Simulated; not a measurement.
LaCuO2 in space group R-3m (No. 166; La on 3b, Cu on 3a, O on 6c) at seven volumes, PBE in a plane-wave PAW code, shape and atoms relaxed at each. One row is withheld.

```
V (Å³/atom)  P (GPa)  gap on the k-mesh (eV)
-----------  -------  ----------------------
16.717         11.46                    2.46
17.268          7.01                    2.48
17.819          3.22                    2.50
18.370          0.00                    2.49
18.921         -2.74                    2.49
19.473             ?                       ?
20.024         -7.05                    2.47
```

### Question
Fit the shown pressures and predict the withheld one.

### Answer
P = (3/2)B₀(x^(7/2) − x^(5/2))[1 + (3/4)(B′ − 4)(x − 1)] with x = (V₀/V)^(2/3). Least squares on the six rows gives V₀ = 18.370 Å³/atom, B₀ = 98.8 GPa, B′ = 4.38. At V = 19.473, x = 0.9619 and P = -5.07 GPa. The run itself gave -5.08 GPa.

### Question
Do the same for the gap.

### Answer
A parabola in y = ln(V/V₀) gives E_g = 2.50 + (0.0)y + (-4)y² eV; at y = 0.0583 that is 2.48 eV. The run gave 2.48 eV.

The first step of the workflow began from a Materials Project structure, measured or hypothetical; the Crystallography Open Database files this formula in space group No. 166, but the cells were not matched. Its standing as an ambient phase is unchecked. The PBE relaxation kept the symmetry of its start; whether a distortion lowers the energy is not shown. The run is not spin-polarised. No Hubbard U is applied. Spin–orbit coupling is left out wherever it is not named.

Potentials: the later of the program's two PAW sets.
